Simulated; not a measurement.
Problem. KMgH₃ (cubic perovskite, Pm-3m) is relaxed with plane-wave PAW HSE06. What lattice parameters of the conventional cell result?

Solution. a = 4.000 Å.

Problem. Is it a metal or does it have a gap at this level?

Solution. A gap of 3.54 eV, indirect.

The first step of the workflow began from a Materials Project structure, measured or hypothetical; the Crystallography Open Database files this formula in space group No. 221, but the cells were not matched. Its standing as an ambient phase is unchecked. Symmetry was held in the HSE06 relaxation; its stability against distortions is not shown here. The hybrid was solved on a coarse mesh, the path and, where they were found, the r²SCAN edge points; its band edges are the extreme levels among these.

Potentials: the later of the program's two PAW sets.
